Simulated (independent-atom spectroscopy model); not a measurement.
Calculated for a thin film: kinematic factor at the mean atomic weight, Rutherford cross section in the laboratory frame with L'Ecuyer screening, area = atoms × cross section. Energy loss, isotope splitting and nuclear resonances are left out, resolution is ideal, and atoms about as light as the ion give no peak. Conditions: 2.3 MeV ⁴He ions, scattering angle 170°.

Q: Which composition gives this spectrum?

| energy (keV) | relative intensity |
| --- | --- |
| 2053 | 100.0 |
| 2118 | 58.5 |

In this model the signal per atom, relative to the largest, is 0.569 for the peak at 2053, 1.00 for the peak at 2118.

A. Ce₃Ir
B. Ce₇Ir₃
C. CeIr₅
D. Ce₂Ir₇

A: A. Assignments: 2053 Ce, 2118 Ir. Intensity over signal per atom gives Ce 100.0/0.569 ≈ 180, Ir 58.5/1.00 ≈ 59, in the ratio 3 : 1.
